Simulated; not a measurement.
H₄NF:
Space group P6₃mc (No. 186); a = b = 4.343 Å, c = 7.035 Å, α = β = 90.00°, γ = 120.00°

```tsv
atom	site	symmetry	x	y	z
H	6c	.m.	0.0677	0.5338	0.4246
H	2b	3m.	0.3333	0.6667	0.2241
N	2b	3m.	0.3333	0.6667	0.3747
F	2b	3m.	0.6667	0.3333	0.4977
```

Relaxed at zero pressure with plane-wave PAW LDA.

**Question.** The volume is raised by 6 % and shape and atoms relax at that volume. What pressure results, and how do the axes share the change?

**Answer.** -1.9 GPa; a 1.9 %, b 1.9 %, c 2.1 %; the energy rises by 4 meV/atom.

**Question.** The gap sampled on the k-mesh is 6.04 eV before. And after?

**Answer.** 5.90 eV.

**Question.** Give the new structure.

**Answer.** 
Space group P6₃mc (No. 186); a = 4.4259 Å, b = 4.4259 Å, c = 7.1818 Å, α = 90.00°, β = 90.00°, γ = 120.00°

| atom | site | symmetry | x | y | z |
|---|---|---|---|---|---|
| H | 6c | .m. | 0.0722 | 0.5361 | 0.4236 |
| H | 2b | 3m. | 0.3333 | 0.6667 | 0.2267 |
| N | 2b | 3m. | 0.3333 | 0.6667 | 0.3745 |
| F | 2b | 3m. | 0.6667 | 0.3333 | 0.4981 |

The phase is kept; no other phase was compared at this pressure.

Space group P6_3mc. The first step of the workflow began from a Materials Project structure, measured or hypothetical; the Crystallography Open Database files this formula in space group No. 186, but the cells were not matched. Whether it is the stable phase at ambient conditions was not checked. The cell was relaxed with LDA under the symmetry of its start; phonons on a q-mesh show no instability. This is ammonium fluoride, an ionic crystal of NH₄⁺ and F⁻ joined by N–H···F hydrogen bonds, which LDA tends to bind too strongly. No dispersion correction was added.

Potentials: the later of the program's two PAW sets.
